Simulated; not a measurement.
MgIn₂O₄ in space group I-4 (No. 82; In on 2b, In on 2d, Mg on 2a, O on 8g) at seven volumes, DFT-PBEsol with PAW potentials, shape and atoms relaxed at each. One row is withheld.

```
V (Å³/atom)  P (GPa)  gap on the k-mesh (eV)
-----------  -------  ----------------------
14.641             ?                       ?
15.124          4.27                    1.48
15.607          2.07                    1.44
16.090          0.00                    1.40
16.572         -1.92                    1.34
17.055         -3.71                    1.27
17.538         -5.39                    1.20
```

Question: Fit the shown pressures and predict the withheld one.

Answer: P = (3/2)B₀(x^(7/2) − x^(5/2))[1 + (3/4)(B′ − 4)(x − 1)] with x = (V₀/V)^(2/3). Least squares on the six rows gives V₀ = 16.091 Å³/atom, B₀ = 66.6 GPa, B′ = 1.25. At V = 14.641, x = 1.0650 and P = 6.58 GPa. The run itself gave 6.64 GPa.

Question: Do the same for the gap.

Answer: A parabola in y = ln(V/V₀) gives E_g = 1.40 + (-1.7)y + (-6)y² eV; at y = -0.0944 that is 1.50 eV. The run gave 1.50 eV.

A made-up cell: these elements were put on the sites of a structure type; neither database checked (COD, Materials Project) lists it. Whether it is the stable phase at ambient conditions was not checked. The PBEsol relaxation kept the symmetry of its start. At this level the phase is mechanically unstable. Scalar-relativistic: spin–orbit coupling is off unless named, which matters more the heavier the elements.

Potentials: the earlier of the program's two PAW sets. The files were generated under PBE; for other functionals the program regenerates the frozen cores, and for LDA and PBEsol the local potential too.
